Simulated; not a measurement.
Here is the system:

B:
```yaml
crystal:
  lattice:
    - [0.00000, 2.01573, 2.01573]
    - [2.01573, 0.00000, 2.01573]
    - [2.01573, 2.01573, 0.00000]
  atoms:
    - { symbol: B, position: [0.00000, 0.00000, 0.00000] }
    - { symbol: B, position: [0.25000, 0.25000, 0.25000] }
```

This is the PBEsol-relaxed structure.

Question: All from plane-wave PAW PBEsol, unless another level is named. Give the electronic character.

Answer: metallic (no gap).

Question: Give the density of states at the Fermi level.

Answer: 0.43 states/eV per atom (mean over ±0.08 eV).

Space group Fd-3m (diamond). The start of the workflow was typed in or built on a structure type; neither database checked (COD, Materials Project) lists it. It is not the phase usual at ambient conditions (space group No. 166). The cell was relaxed with PBEsol under the symmetry of its start. At this level the phase is mechanically unstable.

Potentials: the earlier of the program's two PAW sets. The files were generated under PBE; for other functionals the program regenerates the frozen cores, and for LDA and PBEsol the local potential too.
